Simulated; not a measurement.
Input:

Input:
```yaml
crystal:
  lattice:
    - [2.5545516004, 0.0, 0.0]
    - [-1.2772758002, 2.2123065812, 0.0]
    - [0.0, 0.0, 4.2244848856]
  atoms:
    - { symbol: B, position: [0.6666666667, 0.3333333333, 0.0001802178] }
    - { symbol: B, position: [0.3333333333, 0.6666666667, 0.5001802178] }
    - { symbol: N, position: [0.6666666667, 0.3333333333, 0.3748197822] }
    - { symbol: N, position: [0.3333333333, 0.6666666667, 0.8748197822] }
kpoints:
  mp_grid: { grid: [12, 12, 7] }
  band_path:
    path:
      - [[0.0, 0.0, 0.0], [0.5, 0.0, 0.0], [0.3333333333, 0.3333333333, 0.0], [0.0, 0.0, 0.0], [0.0, 0.0, 0.5], [0.5, 0.0, 0.5], [0.3333333333, 0.3333333333, 0.5], [0.0, 0.0, 0.5]]  # Γ-M-K-Γ-A-L-H-A
      - [[0.5, 0.0, 0.5], [0.5, 0.0, 0.0]]  # L-M
      - [[0.3333333333, 0.3333333333, 0.5], [0.3333333333, 0.3333333333, 0.0]]  # H-K
      - [VBM, CBM]
    npoints: 12
basis: { xc_grid: 2 }
hamiltonian:
  xc: pbe
  pseudopotentials: { kind: paw }
scf:
  n_extra_bands: 8
  convergence: { dr2_threshold: 0.0000000001 }
  occupations: { method: fixed }
checkpoint: { write: static.run }
output:
  forces: true
  stress: true
  eigenvalues: true
  cutoff_correction: 700 eV
  dos:
    e_range: [-15.0, 12.0]
    de: 0.05
    nscf_kmesh: { grid: [19, 19, 10] }
    projected: { site_lists: { cell: [B, N] } }
```

Output (shortened):

```
Pseudopotential: B, paw, valence charge 3
Pseudopotential: N, paw, valence charge 5
Functional definition: PBE
Crystal: 4 atoms, lattice volume = 23.874 Å³
Basis set: ecut = 420 eV, 465 PW (Γ), exchange–correlation on 36×36×60 points (8 copies of the dense FFT grid, shifted against one another)
Bands: 16, of which v1, the nominal top of the filled ones, is band 8 counted from 1 (7 counted from 0)
Symmetry: 12 space group operations
Space group: P63mc (ITA 186), of the structure as read, at distance tolerance 2.9e-5 Å
k-points: 76 of 1008 (time reversal used)
SCF iter   1: F=—  HF=-1084.482502 eV  |F-HF|=—  |Δ(HF+E_count)|=         —  Δρ=2.74e-3  dr2=9.28e-4  ethr=1.77e-3  ⟨swp⟩=4.2  Hψ=4996  notcnv=0  defer=399
preconditioner: auto → none
SCF iter   2: F=—  HF=-1084.482751 eV  |F-HF|=—  |Δ(HF+E_count)|=   2.48e-4  Δρ=9.96e-4  dr2=1.24e-4  ethr=5.80e-6  ⟨swp⟩=2.7  Hψ=2550  notcnv=0  defer=452
SCF iter   3: F=—  HF=-1084.482848 eV  |F-HF|=—  |Δ(HF+E_count)|=   9.70e-5  Δρ=4.92e-4  dr2=1.77e-5  ethr=7.74e-7  ⟨swp⟩=2.7  Hψ=1708  notcnv=0  defer=367
SCF iter   4: F=—  HF=-1084.482894 eV  |F-HF|=—  |Δ(HF+E_count)|=   4.65e-5  Δρ=2.11e-4  dr2=3.53e-6  ethr=1.11e-7  ⟨swp⟩=2.9  Hψ=1638  notcnv=0  defer=188
SCF iter   5: F=—  HF=-1084.482902 eV  |F-HF|=—  |Δ(HF+E_count)|=   7.93e-6  Δρ=4.60e-5  dr2=1.61e-7  ethr=2.20e-8  ⟨swp⟩=2.6  Hψ=1625  notcnv=0  defer=185
SCF iter   6: F=—  HF=-1084.482902 eV  |F-HF|=—  |Δ(HF+E_count)|=   2.53e-7  Δρ=5.54e-6  dr2=2.39e-9  ethr=1.01e-9  ⟨swp⟩=2.2  Hψ=1612  notcnv=0  defer=185
SCF iter   7: F=-1084.482902 eV  HF=-1084.482902 eV  |F-HF|=1.23e-11  |Δ(HF+E_count)|=   6.37e-9  Δρ=3.52e-7  dr2=1.28e-11  ethr=1.00e-12  ⟨swp⟩=8.1  Hψ=6614  notcnv=0
SCF 1 converged in 7 iterations: F = -1084.482902 eV  dr2 = 1.28e-11
NSCF: frozen V_eff on 28 k-points
NSCF: frozen V_eff on 28 k-points
NSCF: frozen V_eff on 28 k-points
NSCF: frozen V_eff on 17 k-points
NSCF: frozen V_eff on 7 k-points
NSCF: frozen V_eff on 6 k-points
NSCF: frozen V_eff on 6 k-points
NSCF: frozen V_eff on 6 k-points
NSCF: frozen V_eff on 3 k-points
NSCF: frozen V_eff on 124 k-points
NSCF: frozen V_eff on 240 k-points
SCF converged after 7 iterations
Free energy (F): -1084.482902 eV
Harris-Foulkes:  -1084.482902 eV  (|F-HF|=1.23e-11)
Internal energy: -1084.482902 eV  (E = F + TS)
E sigma→0 (E₀):  -1084.482902 eV
Estimated correction to a cutoff of 700 eV: -0.014880 eV
Fermi energy:    11.164603 eV
--- Per-component energies (eV) ---
  E_band       = 51.048943
  E_kinetic    = 370.152490
  E_local      = -354.555600  (includes V_loc(G=0)·N_el)
  E_nonlocal   = 113.042316
  E_hartree    = 99.654053
  E_xc         = -186.646073
  E_vxc        = -232.138562  (∫ρ·V_xc dr)
  E_paw        = -412.787128  (= ΣΔE_a)
  E_vpaw       = -44.760015  (= ΣTr[D̂ρ^β])
  E_aug_tail   = 0.000203  (compensation charges beyond the density's cutoff)
  E_ewald      = -713.343163
  E_smearing   =  0.000000  (= −TS)
  E_closure    = 0.000000  (closes the sum)
  Σ components = -1084.482902   (vs F -1084.482902, Δ=0.00e0)
  [band-id]    e_kinetic+e_local+e_nonlocal+2·e_hartree+e_vxc+e_vpaw+e_augmentation_tail = 51.048937   (vs E_band 51.048943, Δ=-6.37e-6)
--- Forces (eV/Å), atoms counted from 1 ---
  atom   1  B      0.00000000     0.00000000     0.00163020
  atom   2  B      0.00000000     0.00000000     0.00163020
  atom   3  N      0.00000000     0.00000000    -0.00163037
  atom   4  N      0.00000000     0.00000000    -0.00163037
  max |Σ_I F_I| component: 3.34e-7 eV/Å
--- Stress (GPa, compression-positive) ---
       -0.011156       0.000000       0.000000
        0.000000      -0.011156       0.000000
        0.000000       0.000000       0.020512
  P = ⅓ Tr σ = -0.0006 GPa (-0.006 kbar)
--- Band table (eV; the first three rows and the last of 76) ---
  k-point 0: bands = ["-9.1214", "-5.0120", "0.3467", "9.0626", "9.0626", "10.9061", "11.1646", "11.1646", "19.5105", "19.5105", "19.7228", "20.5629", "21.7728", "22.9978", "22.9978", "27.2537"]
  k-point 1: bands = ["-9.0002", "-5.4371", "0.9866", "9.1482", "9.1482", "10.2381", "11.0351", "11.0351", "19.6566", "19.6566", "20.0111", "20.5625", "21.9235", "22.7699", "22.7699", "26.9246"]
  k-point 2: bands = ["-8.6394", "-6.3307", "2.5136", "8.6034", "9.3962", "9.3962", "10.6907", "10.6907", "20.0700", "20.0700", "20.4124", "20.5640", "22.1830", "22.1830", "22.5510", "26.0621"]
  k-point 75: bands = ["-3.7404", "-3.7404", "2.4487", "2.4487", "3.1477", "3.9287", "8.0703", "8.0703", "20.2972", "20.5661", "20.5661", "22.3205", "25.4617", "25.4617", "27.6482", "27.6482"]
```

Cost: about 16 core-seconds (a rough figure) on shared cores.

Space group P6_3mc (wurtzite). Symmetry was held in the PBE relaxation.

Potentials: the later of the program's two PAW sets.

The program is a plane-wave DFT code.
